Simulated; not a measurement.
The relaxed structure here is a generated cell of SiC: the first start was made by placing the elements on the sites of a structure type, and the end was not matched to a known phase here, so it may be hypothetical. Known forms of SiC include space group No. 186, 216.

The end point of a relaxation of SiC. Space group P6₃/mmc (No. 194), NiAs type. All values below come from r2SCAN (plane waves to 500 eV, PAW, scalar-relativistic).

```xyz
4
Lattice="2.8558 0.0000 0.0000 -1.4279 2.4732 0.0000 0.0000 0.0000 4.7020" Properties=species:S:1:pos:R:3 pbc="T T T"
Si     0.0000     0.0000     0.0000
Si     0.0000     0.0000     2.3510
C      0.0000     1.6488     1.1755
C      1.4279     0.8244     3.5265
```

```yaml
volume_per_atom: 8.30 Å³
band_gap: zero (metallic)
Density of states at the Fermi level: about 0.076 states/eV/atom (0.05 eV Fermi–Dirac broadening, 19×19×10 k-mesh)
shortest_distances: C–Si 2.02 Å; Si–Si 2.35 Å; C–C 2.86 Å
k-mesh: 19×19×10
```

No spin polarisation in the result.

The run could not lose the symmetry of its start; a randomly shaken copy of 8 atoms returns to this structure.

All atoms sit on sites fixed by symmetry, so only the cell could relax.
